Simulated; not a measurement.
According to DFT-PBEsol with PAW potentials, TiPt in the CsCl type structure (Pm-3m) relaxes to a = 3.141 Å. Against the elements it lies at -0.78 eV/atom, with no fitted shifts.

Electronic character: metallic (no gap). Gap from PBEsol with spin–orbit coupling: none (metallic).

An equation-of-state fit gives a bulk modulus of 202 GPa. The relaxed-ion elastic constants in GPa are C11 = 166, C12 = 220, C44 = 57.7. The highest mode at Γ lies at 148 cm⁻¹.

The workflow started from an entry of the Crystallography Open Database (COD). Whether it is the stable phase at ambient conditions was not checked. The PBEsol relaxation kept the symmetry of its start. At this level the phase is mechanically unstable. The run is not spin-polarised. As this level gives no gap, shear constants depend on the k-mesh and smearing (Fermi–Dirac, 0.1 eV here). As this level gives no gap, phonon frequencies hold no LO–TO term and depend on the k-mesh and smearing (Fermi–Dirac, 0.1 eV here). The references are the lowest solids computed at this level, not always the standard phases. Spin–orbit coupling is left out wherever it is not named.

Potentials: the later of the program's two PAW sets.
